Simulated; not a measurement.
**Ba₂ClF₃ (P-3m1), zone-centre modes**

Method: DFT PBE, scalar-relativistic, plane waves, PAW. The runs took a 420 eV cutoff, a Γ-centred 6×6×4 mesh and Gaussian smearing (0.05 eV). No spin polarisation.

Reference structure (relaxed at this level; it needn't be the usual structure):

```
Ba Cl F
1.0
     4.47054    0.00000    0.00000
    -2.23527    3.87160    0.00000
     0.00000    0.00000    7.45613
Ba Cl F
2 1 3
Cartesian
  2.2353 1.2905 1.5039
  0.0000 2.5811 5.9522
  0.0000 0.0000 3.7281
  0.0000 0.0000 0.0000
  2.2353 1.2905 6.2203
  0.0000 2.5811 1.2358
```

Harmonic modes by finite displacements of 0.02 Å, without the LO–TO term.

Task: At this geometry, is the structure stable against these modes?

Result: Yes: no mode is imaginary beyond 10 cm⁻¹, and only the three translations lie near zero.

Task: List the wavenumbers in cm⁻¹.

Result: 0, 0, 0, 66, 66, 90, 90, 106, 121, 121, 123, 161, 181, 209, 261, 261, 280, 280.

Cost: 1 run of about 1.5 core-minutes, on Arm Neoverse V2 (shared hosts).